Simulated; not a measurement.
YTl₄: a first pass over candidate cells

The calculation used DFT PBE, scalar-relativistic, plane waves, PAW. The screen uses 420 eV, coarse Γ-centred meshes (up to 0.6 Å⁻¹ on the start cell), Gaussian smearing of 0.2 eV, tolerances of 0.08 eV/Å and 0.8 GPa and 16 steps at most, with the symmetry of each start kept. No spin polarisation. Energies are free energies per atom, good to about 0.1 eV/atom between metallic cells, end volumes are rough, and groups of ends are read at 0.1 Å.

The candidates are structure types from databases with the species swapped and random cells on Wyckoff sites, with guessed sizes.

```tsv
#	made from	sites	V start (Å³/atom)
1	random sites (P6/mmm)	Y 1b; Tl 1a, 3f	37.0
2	EuGa4 cell (I4/mmm)	Y 2a; Tl 4d, 4e	30.6
3	random sites (P6/mmm)	Y 1a; Tl 3g, 1b	35.5
4	random sites (P4/mmm)	Y 1c; Tl 4k	32.4
5	random sites (P-43m)	Y 1a; Tl 4e	33.7
6	random sites (Fm-3m)	Y 4b, 4a; Tl 24e, 8c	31.9
7	random sites (R-3m)	Y 3b; Tl 9d, 3a	29.2
8	random sites (Fmmm)	Y 4b; Tl 8i, 8c	31.6
9	random sites (P6_3mc)	Y 2b; Tl 2a, 6c	33.5
10	random sites (I-43m)	Y 2a; Tl 8c	34.7
11	random sites (Fm-3m)	Y 8c; Tl 24e, 4b, 4a	35.2
12	Mn4N cell (Pm-3m)	Y 1a; Tl 1b, 3c	28.5
13	CrGa4 cell (Im-3m)	Y 2a; Tl 8c	31.2
14	random sites (P-6m2)	Y 1b; Tl 1f, 3j	34.5
15	random sites (P-6)	Y 1b; Tl 1c, 3j	33.2
16	random sites (Fd-3m)	Y 8a; Tl 32e	37.1
17	random sites (P-3m1)	Y 1b; Tl 2c, 2d	33.7
18	random sites (Fmmm)	Y 4a; Tl 16m	31.8
19	random sites (P4/mmm)	Y 1c; Tl 4m	37.1
20	random sites (P4mm)	Y 1b; Tl 1a, 2c, 1b	35.9
21	random sites (P6/mmm)	Y 1a; Tl 4h	37.6
22	random sites (Cmmm)	Y 2b; Tl 8o	33.9
23	random sites (P6/mmm)	Y 1a; Tl 3f, 1b	33.5
24	random sites (P4/mmm)	Y 1d; Tl 4m	32.7
25	random sites (Pm-3m)	Y 1b; Tl 3d, 1a	29.9
```

Question: Rank the ends, and say which starts fall together.

Answer: The lowest end has space group P6/mmm (No. 191) and 31.8 Å³/atom; only candidate 21 reaches it. The lowest start before relaxing, candidate 5, ends 0.18 eV/atom higher, so unrelaxed energies would have misled. 4 other ends lie within 0.1 eV/atom of it, so the top isn't resolved yet.

| # | E start (eV/atom) | E end (eV/atom) | end group | V end (Å³/atom) | finished | same end as |
| --- | --- | --- | --- | --- | --- | --- |
| 21 | 0.61 | 0.00 | P6/mmm | 31.8 | yes | - |
| 15 | 1.33 | 0.03 | P-6m2 | 33.2 | stopped early | - |
| 18 | 1.52 | 0.05 | Fmmm | 30.8 | yes | - |
| 20 | 0.69 | 0.05 | P4mm | 33.1 | yes | - |
| 2 | 0.26 | 0.07 | I4/mmm | 31.7 | yes | - |
| 17 | 0.88 | 0.12 | P-3m1 | 35.6 | yes | - |
| 14 | 0.29 | 0.13 | P-6m2 | 33.9 | yes | - |
| 13 | 0.25 | 0.14 | Im-3m | 37.1 | yes | - |
| 8 | 0.94 | 0.14 | Fmmm | 34.5 | yes | - |
| 10 | 0.24 | 0.17 | Im-3m | 37.7 | yes | 13 |
| 4 | 0.62 | 0.17 | P4/mmm | 34.1 | yes | - |
| 22 | 0.87 | 0.18 | Cmmm | 33.8 | yes | - |
| 5 | 0.20 | 0.18 | P-43m | 36.0 | yes | - |
| 19 | 0.94 | 0.21 | P4/mmm | 33.6 | yes | - |
| 16 | 0.23 | 0.21 | Fd-3m | 36.7 | yes | - |
| 23 | 0.53 | 0.24 | P6/mmm | 43.3 | yes | - |
| 9 | 0.85 | 0.24 | P6_3mc | 36.3 | yes | - |
| 24 | 0.58 | 0.27 | P4/mmm | 34.4 | yes | - |
| 7 | 0.55 | 0.30 | R-3m | 36.9 | yes | - |
| 6 | 0.61 | 0.34 | Pm-3m | 41.3 | yes | - |
| 12 | 0.78 | 0.46 | Pm-3m | 37.8 | yes | - |
| 25 | 0.67 | 0.46 | Pm-3m | 37.8 | yes | 12 |
| 11 | 0.54 | 0.50 | Pm-3m | 38.7 | yes | 12 |
| 1 | 1.66 | 0.51 | P6/mmm | 43.2 | yes | - |
| 3 | 0.75 | 0.54 | P6/mmm | 44.8 | yes | 1 |

Energies count from the lowest end; groups are read at 0.1 Å. Cells stopped early, at the step cap or the time limit, are upper bounds. Ends are matched loosely, so a merged end can be a slightly distorted copy, and ends listed apart can be strained forms of one structure.

Spin–orbit coupling, which can matter for Tl, is left out. The runs shown took about 11 CPU minutes on Intel(R) Xeon(R) Platinum 8488C (Sapphire Rapids), a shared host. Some structure types and database cells were kept out of the candidates from the start, so a known form may be missing.
